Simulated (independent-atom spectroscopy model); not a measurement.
## Angle-resolved photoemission from 6 nm InP on Si

Model calculation of the angle-resolved photoelectron peak ratio of a uniform film on a substrate, with effective attenuation lengths from TPP-2M inelastic mean free paths (nominal band gaps) corrected for elastic scattering by the single-scattering albedo, Dirac-Hartree-Slater cross sections, magic-angle geometry in the dipole approximation. Angles are from the surface normal. Film InP (4.78 g/cm³) on Si (2.33 g/cm³), photon energy 1486.7 eV, peaks In 3d5/2 (film) and Si 2s (substrate).

Attenuation lengths: 1.98 nm for the film peak in the film, 2.45 nm for the substrate peak in the film and 2.75 nm in the substrate.

The ratio is R = R∞·[1 − exp(−d/(L_f cos θ))]/exp(−d/(L_s cos θ)), with L_f and L_s the first two lengths and R∞ = 3.909 the ratio of the bulk signals, which holds the third.

```
emission angle (°)  film/substrate ratio
                 0                  43.0
                10                  44.7
                20                  50.8
                30                  64.0
                40                  93.6
                45                   123
                50                   174
                55                   277
```
